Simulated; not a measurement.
CdIn₂Te₄ in space group I-4 (No. 82; Cd on 2a, In on 2b, In on 2c, Te on 8g) at seven volumes, plane-wave PAW PBE, shape and atoms relaxed at each. One row is withheld.

```
V (Å³/atom)  P (GPa)  gap on the k-mesh (eV)
-----------  -------  ----------------------
33.894          2.54                    0.82
35.011          1.53                    0.85
36.129          0.68                    0.85
37.246          0.00                    0.84
38.363         -0.56                    0.83
39.481             ?                       ?
40.598         -1.42                    0.79
```

### Question
Fit the shown pressures and predict the withheld one.

### Answer
P = (3/2)B₀(x^(7/2) − x^(5/2))[1 + (3/4)(B′ − 4)(x − 1)] with x = (V₀/V)^(2/3). Least squares on the six rows gives V₀ = 37.246 Å³/atom, B₀ = 20.8 GPa, B′ = 5.46. At V = 39.481, x = 0.9619 and P = -1.03 GPa. The run itself gave -1.03 GPa.

### Question
Do the same for the gap.

### Answer
A parabola in y = ln(V/V₀) gives E_g = 0.84 + (-0.2)y + (-5)y² eV; at y = 0.0583 that is 0.81 eV. The run gave 0.81 eV.

The workflow started from an entry of the Crystallography Open Database (COD). Whether it is the stable phase at ambient conditions was not checked. Symmetry was held in the PBE relaxation; its stability against distortions is not shown here. Spin–orbit coupling is left out wherever it is not named.

Potentials: the later of the program's two PAW sets.
